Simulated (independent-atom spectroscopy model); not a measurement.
**Simulated characterisation of Sb₂Se₃**

Density 5.507 g/cm³ (from a DFT-relaxed cell); formula mass 480 g/mol; mass fractions Sb 50.7 %, Se 49.3 %.

**Core-loss edges.** Simulated for a thin specimen: atoms × partial cross section (first Born approximation, Dirac-Hartree-Slater continuum), single scattering, no white lines or giant resonances. Listed are K, p, d and f edges from 35 to 3200 eV; where a pair is split by more than 0.35 of the window only the lower edge is given, and overlap of windows is ignored.

Conditions: 300 keV beam, collection semi-angle 20 mrad, window 200 eV.

| edge (eV) | assignment | relative intensity | cross section (b) |
| --- | --- | --- | --- |
| 55 | Se M4,5 | 100.0 | 198000 |
| 96 | Sb N2,3 | 10.0 | 29700 |
| 161 | Se M2,3 | 8.5 | 16800 |
| 528 | Sb M4,5 | 6.2 | 18500 |
| 766 | Sb M2,3 | 0.67 | 2000 |
| 1434 | Se L2,3 | 0.53 | 1050 |

**X-ray fluorescence.** Simulated primary fluorescence of a thick homogeneous sample (Sherman equation, xraylib cascade cross sections); no secondary enhancement or detector response. Only a fixed set of main lines is modelled (Kα, Kβ; from Sc Lℓ, Lη, Lα, Lβ1-4,6,15, Lγ1-3; from Gd Mα and Mβ, which are rough), and Siegbahn partners within 80 eV are merged at their weighted mean. Lines under 1 keV or 0.3 % are left out.

Conditions: 15 keV photons, incidence 45°, take-off 45° from the surface.

| energy (keV) | assignment | relative intensity | depth (μm) |
| --- | --- | --- | --- |
| 3.604 | Sb Lα1,2 | 0.73 | 2.1 |
| 3.844 | Sb Lβ1 | 0.44 | 2.4 |
| 11.208 | Se Kα1,2 | 100.0 | 8.8 |
| 12.494 | Se Kβ1,3 | 17.1 | 10 |
| 12.652 | Se Kβ2 | 0.95 | 10 |

The depth is the 1/e sampling depth of each line in this geometry.

**Electron-excited X-ray lines.** Line intensities are computed for a thin foil, without absorption or detector efficiency. Only a fixed set of main lines is modelled (Kα, Kβ; from Sc Lℓ, Lη, Lα, Lβ1-4,6,15, Lγ1-3; from Gd Mα and Mβ, which are rough), and Siegbahn partners within 80 eV are merged at their weighted mean. Lines under 0.5 % are left out.

Conditions: 200 keV beam, spectrum up to 20 keV.

```tsv
energy (keV)	assignment	relative intensity
1.204	Se Lℓ	4.5
1.245	Se Lη	1.7
1.379	Se Lα1,2	100.0
1.419	Se Lβ1	42.8
1.490	Se Lβ3,4	5.9
3.188	Sb Lℓ	2.6
3.437	Sb Lη	0.88
3.604	Sb Lα1,2	70.1
3.844	Sb Lβ1	30.7
3.915	Sb Lβ3,4	11.8
3.980	Sb Lβ6	0.54
4.101	Sb Lβ2,15	8.8
4.349	Sb Lγ1	3.9
4.600	Sb Lγ2,3	2.4
11.208	Se Kα1,2	75.6
12.494	Se Kβ1,3	11.3
12.652	Se Kβ2	0.62
```

**Photoelectron survey.** Simulated without chemical shifts from Dirac-Slater cross sections, dipole angular factors and TPP-2M paths; analyser transmission is flat. The TPP-2M gap parameter is set to 0, which shortens the paths if the solid is an insulator. At this photon energy non-dipole terms are ignored and TPP-2M is extrapolated. Listed are full shells bound by more than 14 eV, with kinetic energy above 150 eV and area above 1 % of the strongest (a doublet is listed only if both partners pass the cuts on binding and kinetic energy, and then whole if its stronger partner passes 1 %); Auger lines and the 2s levels of N, O and F are left out, and shallow levels are bands in real solids.

Conditions: photon energy 2984.3 eV, 45° between source and analyser.

| binding energy (eV) | assignment | relative intensity |
| --- | --- | --- |
| 32.1 | Sb 4d5/2 | 6.3 |
| 33.3 | Sb 4d3/2 | 4.5 |
| 54.6 | Se 3d5/2 | 4.5 |
| 55.5 | Se 3d3/2 | 3.1 |
| 95.6 | Sb 4p | 16.2 |
| 153.2 | Sb 4s | 5.2 |
| 160.7 | Se 3p3/2 | 18.9 |
| 166.5 | Se 3p1/2 | 10.1 |
| 229.6 | Se 3s | 12.0 |
| 528.2 | Sb 3d5/2 | 42.1 |
| 537.5 | Sb 3d3/2 | 29.4 |
| 766.4 | Sb 3p3/2 | 47.3 |
| 812.7 | Sb 3p1/2 | 24.6 |
| 940.0 | Sb 3s | 18.0 |
| 1433.9 | Se 2p3/2 | 100.0 |
| 1474.3 | Se 2p1/2 | 52.2 |
| 1652.0 | Se 2s | 39.1 |
